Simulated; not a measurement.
BaTiO₃:
```
CELL_PARAMETERS angstrom
      0.00000     2.85803    -2.87385
      0.00000     2.85803     2.87385
      3.96365     0.00000     0.00000
ATOMIC_POSITIONS crystal
  Ba 0.99500 0.00500 0.00000
  Ti 0.47948 0.52052 0.50000
  O  0.50933 0.97675 0.50000
  O  0.02325 0.49067 0.50000
  O  0.51304 0.48696 0.00000
```

Relaxed with r²SCAN.

Q: Give charges and volumes of the independent atoms from Bader basins, DFT-r²SCAN with PAW potentials.

A: 

```json
[
 {"atom": "Ba1", "Bader charge (e)": "+1.58", "Bader volume (Å³)": "20.5"},
 {"atom": "Ti2", "Bader charge (e)": "+2.29", "Bader volume (Å³)": "7.1"},
 {"atom": "O3", "Bader charge (e)": "-1.28", "Bader volume (Å³)": "12.5"},
 {"atom": "O5", "Bader charge (e)": "-1.31", "Bader volume (Å³)": "12.5"}
]
```

Space group Amm2. This is a known low-temperature phase of the composition, computed here at zero pressure and temperature. The cell was relaxed with r²SCAN under the symmetry of its start; its stability against distortions is not shown here. No spin polarisation was allowed. Spin–orbit coupling is left out wherever it is not named.

Potentials: the later of the program's two PAW sets.
